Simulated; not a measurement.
GdBr in space group P-3m1 (No. 164; Gd on 2d, Br on 2d) at seven volumes, plane-wave PAW r²SCAN+D4, shape and atoms relaxed at each. One row is withheld.

```tsv
V (Å³/atom)	P (GPa)
29.081	?
30.039	1.79
30.998	0.76
31.957	0.00
32.916	-0.51
33.874	-0.79
34.833	-0.84
```

**Question.** Fit the shown pressures and predict the withheld one.

**Answer.** P = (3/2)B₀(x^(7/2) − x^(5/2))[1 + (3/4)(B′ − 4)(x − 1)] with x = (V₀/V)^(2/3). Least squares on the six rows gives V₀ = 31.936 Å³/atom, B₀ = 20.1 GPa, B′ = 13.67. At V = 29.081, x = 1.0644 and P = 3.33 GPa. The run itself gave 3.10 GPa.

The first step of the workflow began from a Materials Project structure, measured or hypothetical; the Crystallography Open Database copy checked does not list it. Its standing as an ambient phase is unchecked. Symmetry was held in the r²SCAN+D4 relaxation; whether a distortion lowers the energy is not shown. The final state is ferromagnetic, chosen from 2 collinear starts compared on coarse meshes (ties went to the first, and starts can fall back to one state), not a proven ground state. The 4f shell is in the valence, and the state reached may lie above the lowest one. Other orbital occupations within this spin state were not tried. No Hubbard U is applied. Scalar-relativistic: spin–orbit coupling is off unless named, which matters more the heavier the elements.

Potentials: the later of the program's two PAW sets.
